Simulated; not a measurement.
NbB:
```
NbB
1.0
    3.09256     0.00000     0.00000
   -1.54628     2.67824     0.00000
    0.00000     0.00000    32.00000
B Nb
2 2
Direct
  0.33333   0.66667   0.50000
  0.66667   0.33333   0.50000
  0.00000   0.00000   0.54757
  0.00000   0.00000   0.45243
```
The layer is periodic in x and y and isolated along z.

Relaxed with r²SCAN+D4.

**Question.** All from DFT-r²SCAN+D4 with PAW potentials, unless another level is named. Give the electronic character.

**Answer.** metallic.

**Question.** Give the work function.

**Answer.** 4.65 eV.

**Question.** Predict the gap with spin–orbit coupling.

**Answer.** none.

Space group P6/mmm (hexagonal MBene M2B2-type). The layer was typed in or built on a layer type; whether it exists free-standing was not checked. Symmetry was held in the r²SCAN+D4 relaxation; whether a distortion lowers the energy is not shown. No spin polarisation was allowed. Scalar-relativistic: spin–orbit coupling is off unless named, which matters more the heavier the elements.

Potentials: the later of the program's two PAW sets.
